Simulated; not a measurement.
Pt₂Ge (space group P-62m)

```
Pt2Ge
1.0
    6.75720     0.00000     0.00000
   -3.37860     5.85191     0.00000
    0.00000     0.00000     3.46264
Ge Pt
3 6
Direct
  0.66667   0.33333   0.00000
  0.33333   0.66667   0.00000
  0.00000   0.00000   0.50000
  0.62287   0.00000   0.50000
  0.37713   0.37713   0.50000
  0.00000   0.62287   0.50000
  0.00000   0.28493   0.00000
  0.28493   0.00000   0.00000
  0.71507   0.71507   0.00000
```

The slice is a (-1 1 0 0) plane (indices of the conventional cell) through the point (0.000, 0.000, 0.500) (fractional), spanned by u = [001] and v = [110] in vectors of this cell: u (3.46 Å) and v (6.76 Å, at 90° to u). It covers one period; positions are fractions (u, v).

These are PBEsol (plane waves to 420 eV, PAW, scalar-relativistic) values and carry that method's errors. k mesh 8×8×13. Near the nuclei the fields are pseudised (PAW); where an atom keeps semicore shells as valence, they peak there. Pt2Ge is run without spin polarisation. Pt2Ge was relaxed with its symmetry unable to fall. Spin-orbit coupling is left out, though Pt is heavy. This structure of Pt2Ge comes from the Materials Project and wasn't matched to a measured cell, so whether it has been observed is unchecked.

What is the valence density on the shortest Ge–Pt line in this plane (2.55 Å), at its minimum between the atoms?

0.45 e/Å³.

What is the ELF at the density minimum of the shortest Ge–Pt line in this plane (2.55 Å)?

0.4.

Predict the map of the valence electron density on the slice.


```tsv
v \ u	0.00	0.14	0.29	0.43	0.57	0.71	0.86
0.96	1.5	0.5	-0.4	-0.7	-0.7	-0.4	0.5
0.86	-0.4	-0.4	-0.3	-0.1	-0.1	-0.3	-0.4
0.75	-0.8	-0.5	0.4	1.0	1.0	0.4	-0.5
0.64	-0.8	-0.6	0.1	0.8	0.8	0.1	-0.6
0.54	-0.2	-0.4	-0.5	-0.4	-0.4	-0.5	-0.4
0.43	1.0	0.7	-0.2	-0.7	-0.7	-0.2	0.7
0.32	1.0	0.7	-0.2	-0.8	-0.8	-0.2	0.7
0.21	-0.2	-0.4	-0.6	-0.8	-0.8	-0.6	-0.4
0.11	0.0	-0.2	-0.6	-0.7	-0.7	-0.6	-0.2
0.00	1.8	0.7	-0.4	-0.8	-0.8	-0.4	0.7
```

Values: log₁₀ of the valence density in e/Å³. The scale is logarithmic, as a density can span decades between atoms and voids.
